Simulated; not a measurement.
In the unnamed program at the r²SCAN level (PAW), CdTe in the CsCl type structure (Pm-3m) relaxes to a = 3.769 Å. Cd has 8 nearest neighbours from 3.26 Å (cubic); Te has 8 nearest neighbours from 3.26 Å (cubic). Its formation energy from the elements is 68 meV/atom, with no fitted shifts.

Electronic character: metallic (no gap). Gap from r²SCAN with spin–orbit coupling: none (metallic).

The bulk modulus is 49.7 GPa. The relaxed-ion elastic constants in GPa are C11 = 43.8, C12 = 52.6, C44 = -12.2. Bader charges are Cd +0.56, Te -0.56 e.

The start of the workflow was typed in or built on a structure type; neither database checked (COD, Materials Project) lists it. It is not the phase usual at ambient conditions (space group No. 216). The r²SCAN relaxation kept the symmetry of its start. At this level the phase is mechanically unstable. The volume moved by 17 % from the start of the relaxation. As this level gives no gap, shear constants depend on the k-mesh and smearing (Fermi–Dirac, 0.1 eV here). The references are the lowest solids computed at this level, not always the standard phases. Spin–orbit coupling is left out wherever it is not named.

Potentials: the earlier of the program's two PAW sets. The files were generated under PBE; for other functionals the program regenerates the frozen cores, and for LDA and PBEsol the local potential too.
